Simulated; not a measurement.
LiGa in space group Fd-3m (No. 227; Ga on 8a, Li on 8b), DFT-PBE with PAW potentials, all energies at zero smearing, with the estimated change up to a 700 eV cutoff added, with one set of potentials and settings (totals compare only within such a set). Cell of 4 atoms (2 Ga, 2 Li): -7976.723 eV.

| element | reference phase | E (eV/atom) |
|---|---|---|
| Ga | Cmce, 4 atoms in the cell | -3783.0209 |
| Li | Fm-3m, 1 atoms in the cell | -204.6902 |

Formation energy per atom, worked out: (-7976.723 − 2×(-3783.0209) − 2×(-204.6902))/4 = -0.325 eV/atom (-31 kJ per mol of atoms), at 0 K, without zero-point energy or fitted corrections.

The workflow started from an entry of the Crystallography Open Database (COD). Its standing as an ambient phase is unchecked. The PBE relaxation kept the symmetry of its start; whether a distortion lowers the energy is not shown. The references are the lowest solids computed at this level, not always the standard phases.

Potentials: the later of the program's two PAW sets.
